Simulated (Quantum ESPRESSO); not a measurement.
## CaZrF6 (Fm-3m) under strain

```
CELL_PARAMETERS angstrom
      0.00000     4.26835     4.26835
      4.26835     0.00000     4.26835
      4.26835     4.26835     0.00000
ATOMIC_POSITIONS crystal
  Ca 0.50000 0.50000 0.50000
  Zr 0.00000 0.00000 0.00000
  F  0.76357 0.23643 0.23643
  F  0.23643 0.76357 0.76357
  F  0.23643 0.76357 0.23643
  F  0.76357 0.23643 0.76357
  F  0.23643 0.23643 0.76357
  F  0.76357 0.76357 0.23643
```
The cell was made here from a computed Materials Project entry: atoms relaxed in the unchanged cell (PBE without dispersion, pw.x of a modified build of Quantum ESPRESSO, symmetry kept). The parent is CaZrF6 in Fm-3m; whether this form has been observed was not checked. Stability against distortions was not tested. The run has no spin polarisation.

The last row's change in full: strained by +2 % along the cube axis and by -1 % across it, atoms relaxed (PBE, pw.x of Quantum ESPRESSO); the other rows go along the same path.

Method: field gradients by PBE PAW (JTH datasets; density from pw.x of Quantum ESPRESSO, gradients reconstructed from it by a script), 22.5 Ha, k-mesh 5×5×5 through Γ. Values are those of the named site's first atom. Cores are frozen. Against all-electron runs on small test molecules, this scheme's |Vzz| missed by −6 to +4 % (−29 % in KF) on F. Ca, Zr had no test against all-electron runs. The structure is static (0 K, no zero-point motion).

```json
[
 {"axial strain (%)": "-2", "Vzz Ca (a.u.)": "-0.218", "Vzz Zr (a.u.)": "-0.202", "Vzz F1 (a.u.)": "0.453", "Vzz F2 (a.u.)": "0.378"},
 {"axial strain (%)": "-1", "Vzz Ca (a.u.)": "-0.107", "Vzz Zr (a.u.)": "-0.096", "Vzz F1 (a.u.)": "0.443", "Vzz F2 (a.u.)": "0.407"},
 {"axial strain (%)": "0", "Vzz Ca (a.u.)": "0.000", "Vzz Zr (a.u.)": "0.000", "Vzz F1 (a.u.)": "0.431", "Vzz F2 (a.u.)": "0.431"},
 {"axial strain (%)": "+1", "Vzz Ca (a.u.)": "0.105", "Vzz Zr (a.u.)": "0.084", "Vzz F1 (a.u.)": "0.420", "Vzz F2 (a.u.)": "0.453"},
 {"axial strain (%)": "+2", "Vzz Ca (a.u.)": "0.208", "Vzz Zr (a.u.)": "0.157", "Vzz F1 (a.u.)": "0.407", "Vzz F2 (a.u.)": "0.470"}
]
```

As single numbers, gradients under 0.02 a.u. lie near what cutoff and mesh leave (some 0.003 a.u. in our sweeps); these rows share cutoff and mesh counts, so their differences are steadier.
